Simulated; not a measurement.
Formation energies at 0 K from DFT-PBEsol with PAW potentials, against the elements in the same set-up, with no fitted corrections:

| phase | ΔH_f (eV/atom) |
|---|---|
| SiC3, P-4m2 (C on 1a, C on 2g, Si on 1c) | 0.426 |
| SiC, 4H polytype | -0.263 |
| SiC2, P4_2/mmc (Si on 2e, C on 4i) | 0.431 |

Which mixture of these phases and the elements is the lowest competitor of SiC2, P4_2/mmc (Si on 2e, C on 4i), and at what formation energy does it lie?

The lowest competing mixture is 0.67 SiC + 0.33 C (fractions of atoms) at -0.175 eV/atom, while this phase is at 0.431 eV/atom, so it lies far above the mixture and would decompose. The full set behind this holds at least three quarters of the ordered compounds of these elements in the selection from the Crystallography Open Database that was checked; others could only lower the competing mixture further, not make this phase stable.

Typed or built starts, not in the databases checked: SiC2, P4_2/mmc (Si on 2e, C on 4i); SiC3, P-4m2 (C on 1a, C on 2g, Si on 1c). All cells were relaxed under the symmetry of their starts (and spin orders); stability against distortions was not tested throughout.

Potentials: the earlier of the program's two PAW sets. The files were generated under PBE; for other functionals the program regenerates the frozen cores, and for LDA and PBEsol the local potential too.

Formation energies count from the lowest solids of the elements computed at the same level, not from gases.
